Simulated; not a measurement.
ZnF$_{2}$ (rutile, space group No. 136) at seven volumes, PBEsol in a plane-wave PAW code, shape and atoms relaxed at each. One row is withheld.

```json
[
 {"V (Å³/atom)": "10.559", "P (GPa)": "?", "gap on the k-mesh (eV)": "?"},
 {"V (Å³/atom)": "10.907", "P (GPa)": "7.92", "gap on the k-mesh (eV)": "3.50"},
 {"V (Å³/atom)": "11.255", "P (GPa)": "3.60", "gap on the k-mesh (eV)": "3.47"},
 {"V (Å³/atom)": "11.603", "P (GPa)": "0.00", "gap on the k-mesh (eV)": "3.45"},
 {"V (Å³/atom)": "11.951", "P (GPa)": "-2.92", "gap on the k-mesh (eV)": "3.46"},
 {"V (Å³/atom)": "12.299", "P (GPa)": "-5.21", "gap on the k-mesh (eV)": "3.43"},
 {"V (Å³/atom)": "12.647", "P (GPa)": "-6.84", "gap on the k-mesh (eV)": "3.42"}
]
```

Task: Fit the shown pressures and predict the withheld one.

Result: P = (3/2)B₀(x^(7/2) − x^(5/2))[1 + (3/4)(B′ − 4)(x − 1)] with x = (V₀/V)^(2/3). Least squares on the six rows gives V₀ = 11.599 Å³/atom, B₀ = 106 GPa, B′ = 6.50. At V = 10.559, x = 1.0646 and P = 13.47 GPa. The run itself gave 13.07 GPa.

Task: Do the same for the gap.

Result: A parabola in y = ln(V/V₀) gives E_g = 3.46 + (-0.5)y + (1)y² eV; at y = -0.0939 that is 3.52 eV. The run gave 3.54 eV.

Space group P4_2/mnm (rutile). Symmetry was held in the PBEsol relaxation.

Potentials: the later of the program's two PAW sets.
